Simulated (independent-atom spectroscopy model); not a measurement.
## Ru: photoelectron survey

Material: Ru, density 12.41 g/cm³ (nominal value). Peak areas are calculated for a homogeneous solid (computed cross sections, dipole angular factors, TPP-2M paths, tabulated binding energies of the elements, no chemical shifts). The TPP-2M gap parameter is set to 0, which shortens the paths if the solid is an insulator. At this photon energy non-dipole terms are ignored and TPP-2M is extrapolated. Listed are full shells bound by more than 14 eV, with kinetic energy above 150 eV and area above 1 % of the strongest (a doublet is listed only if both partners pass the cuts on binding and kinetic energy, and then whole if its stronger partner passes 1 %); Auger lines and the 2s levels of N, O and F are left out, and shallow levels are bands in real solids.

Conditions: photon energy 2984.3 eV, 45° between source and analyser.

Peaks as binding energy (eV) (assignment, relative intensity): 43.2 (Ru 4p3/2, 17.0), 46.3 (Ru 4p1/2, 9.2), 75.0 (Ru 4s, 9.8), 280.0 (Ru 3d5/2, 57.8), 284.2 (Ru 3d3/2, 40.2), 461.5 (Ru 3p3/2, 100.0), 483.3 (Ru 3p1/2, 53.2), 586.1 (Ru 3s, 45.2).
